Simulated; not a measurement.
hypothetical TaGe2 (fluorite), conventional cell a = b = c = 6.230 Å, α = β = γ = 90.00°. The calculation uses the primitive cell of 3 atoms, to which meshes and values per cell refer.

The cubic crystal is stretched along [111] and shrunk across it; the ratio is the stretch along the axis over the stretch across it, 1 for the crystal above. The volume and, as far as symmetry lets them, the atoms relax at each ratio.

These are r2SCAN (plane waves to 500 eV, PAW, scalar-relativistic) values and carry that method's errors. Energies are extrapolated to zero smearing. Stress and pressure are positive under compression. Some relaxations began with atoms very close together and may have settled on another branch. Meshes differ from point to point; differences under 0.01 eV/atom mean nothing. k meshes: 12×12×12, 13×13×13, 14×14×14. σ∥ − σ⊥ is the stress along the axis minus that across it. Spin-orbit coupling is left out, though Ta is heavy. TaGe2 is run without spin polarisation. TaGe2 was placed on the fluorite prototype; in this space group it isn't among the measured cells at hand, so it is a hypothetical phase, unless it forms under other conditions. TaGe2 was relaxed with its symmetry unable to fall. ΔE is measured from the cubic cell at ratio 1.

```csv
ratio,ΔE (eV/atom),σ∥ − σ⊥ (GPa),V (Å³/atom)
0.440,1.24,47.0,26.44
0.497,0.62,51.7,21.43
0.500,0.60,51.4,21.26
0.554,0.21,36.2,18.91
0.611,0.03,13.0,17.86
0.669,0.00,-4.6,17.75
0.726,0.03,5.4,18.57
0.783,-0.02,6.0,19.16
0.840,-0.03,0.2,19.56
0.897,-0.02,-3.2,19.89
0.954,-0.01,-2.7,20.10
1.000,0.00,0.0,20.15
1.011,0.00,1.1,20.15
1.069,-0.02,7.8,20.01
1.126,-0.07,14.9,19.71
1.183,-0.14,20.4,19.29
1.240,-0.22,18.9,18.87
```

Summary:

| Property | Value |
|---|---|
| Starting structure (ratio 1) on this path | an energy maximum |

(A scan under strain: stresses follow from slopes of the energy per volume, elastic moduli from its curvatures.)
